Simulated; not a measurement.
Q: YSi₂Pd₂ in space group I4/mmm (No. 139; Y on 2a, Pd on 4d, Si on 4e) is relaxed with DFT-r²SCAN with PAW potentials. What lattice parameters of the conventional cell result?

A: a = 4.134 Å, c = 9.929 Å.

Q: Give the free coordinates with the occupied sites.

A: In one choice of origin and axes:

```tsv
atom	site	symmetry	x	y	z
Y	2a	4/mmm	0.0000	0.0000	0.0000
Pd	4d	-4m2	0.0000	0.5000	0.2500
Si	4e	4mm	0.0000	0.0000	0.3830
```

Q: Is it a metal or does it have a gap at this level?

A: No gap at this level.

The workflow started from an entry of the Crystallography Open Database (COD). Its standing as an ambient phase is unchecked. The cell was relaxed with r²SCAN under the symmetry of its start; whether a distortion lowers the energy is not shown. The run is not spin-polarised. Scalar-relativistic: spin–orbit coupling is off unless named, which matters more the heavier the elements.

Potentials: the later of the program's two PAW sets.
